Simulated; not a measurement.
In₂Pt (fluorite or antifluorite type), relaxed with PBE (plane waves, PAW): a = b = c = 6.478 Å, α = β = γ = 90.00°.

- ΔH_f (eV/atom): -0.47

Problem. The same phase is relaxed and computed with r²SCAN in the same code. What are the cell and these values now?

Solution. a = b = c = 6.4061 Å, α = β = γ = 90.00°.

ΔH_f (eV/atom): -0.61

Standing as an ambient phase not checked: In2Pt, fluorite or antifluorite type. All cells were relaxed under the symmetry of their starts (and spin orders); stability against distortions was not tested throughout. Rows with no word on spin ran without spin polarisation. Spin–orbit coupling is left out wherever it is not named.

Potentials: the later of the program's two PAW sets.

The program is a plane-wave DFT code.

Formation energies count from the lowest solids of the elements computed at the same level, not from gases.
